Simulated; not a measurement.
La$_{3}$In:
```xyz
4
Lattice="5.0777 0.0000 0.0000 0.0000 5.0777 0.0000 0.0000 0.0000 5.0777" Properties=species:S:1:pos:R:3 pbc="T T T"
La     2.5388     2.5388     0.0000
La     0.0000     2.5388     2.5388
La     2.5388     0.0000     2.5388
In     0.0000     0.0000     0.0000
```

Relaxed with PBE (plane waves, PAW). Indices refer to the conventional cell of Pm-3m, a = 5.078 Å, b = 5.078 Å, c = 5.078 Å, α = 90.00°, β = 90.00°, γ = 90.00°.

Task: Simulate the powder diffraction pattern (Cu Kα, λ = 1.54184 Å; lines above 1 %) up to 2θ = 90°.

Result: Simulated powder pattern, Cu Kα, λ = 1.54184 Å (kinematic, ideal powder, no thermal factors, no anomalous dispersion; the 30 strongest lines at most, above 1 %, up to 2θ = 90°):

```csv
2θ (°),d (Å),I/Imax (%),hkl
30.49,2.932,100,(111)
35.35,2.539,50,(200)
50.86,1.795,35,(220)
60.47,1.531,42,(311)
63.46,1.466,12,(222)
74.79,1.269,5.6,(400)
82.87,1.165,17,(331)
85.53,1.135,16,(420)
```

The first step of the workflow began from a Materials Project structure, measured or hypothetical; the Crystallography Open Database files this formula in space group No. 221, but the cells were not matched. Whether it is the stable phase at ambient conditions was not checked. Symmetry was held in the PBE relaxation; its stability against distortions is not shown here. Scalar-relativistic: spin–orbit coupling is off unless named, which matters more the heavier the elements.

Potentials: the later of the program's two PAW sets.
